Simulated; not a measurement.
The Hf–I system

Computed with DFT PBE, scalar-relativistic, plane waves, PAW. All cells share a 420 eV cutoff and Γ-centred k meshes spaced at most about 0.3 Å⁻¹ (about 0.25 or finer for metals, 2π included). No spin polarisation.

Formation energies are uncorrected and refer to the elements' standard structures at the same level.

Temperature and zero-point effects are left out. The k mesh leaves some 4 meV/atom of noise in the energy of each metallic cell. Weakly bound directions are ill-defined at this level, which has no dispersion term (Hf2I3 P-3m1, HfI3 P6_3/mcm, HfI4 C2/c). These runs have no spin–orbit coupling, which can matter for Hf and I. Kohn–Sham gaps at this level usually fall short of measured ones. The missing spin–orbit coupling can work the other way here. In Hf3I Pm-3m, HfI P-6m2, Hf2I3 P-3m1 an odd number of electrons in the primitive cell allows no gap without spin; a larger cell or a magnetic state could open one. A magnetic state wasn't ruled out in cells without spin, among them Hf3I Pm-3m, HfI P-6m2, Hf2I3 P-3m1. The reference form of I is held partly by dispersion forces, which this level lacks.

Database cells and invented structures were relaxed alike (other known phases may be missing); the table has the lowest at each composition. Materials Project cells can be hypothetical. The lowest database cell of Hf (-0.001) lies slightly below the reference, and the hull starts from that value.

```csv
phase,lowest structure,reached from,V (Å³/atom),ΔE_f (eV/atom),above hull (eV/atom),gap on mesh (eV)
Hf3I,Pm-3m (No. 221),anti-ReO3 type (Pm-3m),36.9,2.041,2.335,0.00
HfI,P-6m2 (No. 187),close-packed metal layers stacked A,24.6,0.211,0.797,0.00
Hf2I3,P-3m1 (No. 164),A-type sesquioxide type (P-3m1),34.6,-0.109,0.593,0.00
HfI3,P6_3/mcm (No. 193),a Materials Project cell,45.4,-0.878,0.000,0.00
HfI4,C2/c (No. 15),a Materials Project cell,50.4,-0.914,0.000,2.38
```

On the hull of the phases computed: HfI3, HfI4. The deepest is HfI4 at -0.914 eV/atom.

Hf2I3 in this cell would release 0.59 eV/atom by parting into 20.0 % Hf + 80.0 % HfI3 (shares of atoms). HfI in this cell would release 0.80 eV/atom by parting into 33.3 % Hf + 66.7 % HfI3 (shares of atoms). Hf3I in this cell would release 2.33 eV/atom by parting into 66.7 % Hf + 33.3 % HfI3 (shares of atoms). Some candidate types were left out of the draw beforehand, so a known form may be missing.
